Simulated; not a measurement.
LuTh

Level of theory: DFT, PBEsol, scalar-relativistic, no spin polarisation; plane waves to 420 eV with PAW datasets, Γ-centred 10×10×10 mesh, 0.05 eV Gaussian smearing. The datasets are the program's generated set soft_2.

```
Lu Th
1.0
     1.73522    1.00183    5.54186
    -1.73522    1.00183    5.54186
     0.00000   -2.00366    5.54186
Lu Th
1 1
Direct
  0.00000 0.00000 0.00000
  0.50000 0.50000 0.50000
```

The chain of runs began from a structure of the Materials Project database, expanded in volume; all values here are this work's own. Such entries can be computed or ordered models and not known phases.

The cell is relaxed to zero pressure at this level.

Path: Γ–T–H2 | H0–L–Γ–S0 | S2–F–Γ, with Γ = (0.000, 0.000, 0.000), T = (0.500, 0.500, 0.500), H2 = (0.812, 0.188, 0.500), H0 = (0.500, -0.188, 0.188), L = (0.500, 0.000, 0.000), S0 = (0.344, -0.344, 0.000), S2 = (0.656, 0.000, 0.344), F = (0.500, 0.000, 0.500) in reciprocal vectors of the calculation's cell.

Q: Is it a metal or an insulator, and if it has a gap, where are the band edges on this path?

A: A metal: bands cross the Fermi level.

Bands as a text map, energy in eV from the Fermi level (dashes), each leg drawn with the same width:
```
  3.71 |**********               **  *****  *     *         ***
  3.43 |     ************  ******* *       *   *** ********    
  3.14 |*****     ******************* *** ********* ***********
  2.86 |**        *  ****   *****************    **************
  2.57 |         * **             ***    ***             ***   
  2.29 |***       ****      *****  **********     ***       ***
  2.00 |** **** ****       *******************   *  ***********
  1.71 |*********************     ********** ************* ****
  1.43 |   ***  *     *****        **** **    *****   *******  
  1.14 |******** *    ***         **  *** *** *   ****     * **
  0.86 |*** *   *    *   **      **    *   *** ***     *  *  **
  0.57 |   ***   ** *      ********  ** **  ***       * ***    
  0.29 |     ***  **      *  *****            *      *      ** 
  0.00 |------****----***--***-----***---*---*-**---*------**--
 -0.29 |          ** *   ** *       *     * *      *           
 -0.57 |         *  *     **       *      **     **        *   
 -0.86 |          * ****** *                 ******            
 -1.14 |           *  *** * *     *        *   *** *      *    
 -1.43 |            **   ********* *      * ***   * *    *     
 -1.71 |           *     *  *   *** *         *    * ****  *   
 -2.00 |          *   ***    *                 **         *    
 -2.29 |             *        ***    *   *       *  *       *  
 -2.57 |         * **            *          *     *  *   *   * 
 -2.86 |*****     *                   ***          *  ***     *
 -3.14 |     *  *                 *                 *** **     
 -3.43 |      ** *                         *           *       
 -3.71 |       **                                         *    
 -4.00 |      *                    *                           
        Γ      T      HH       L       Γ       SS      F      Γ
```

The calculation's cell holds 37 valence electrons, an odd number. Without magnetic order each band takes two, so one stays part-filled and the crystal must be a metal. (Only strong correlation, outside this picture, could make a Mott insulator of it.)

It took about 70 core-seconds on a shared host.

These numbers lack spin–orbit coupling.
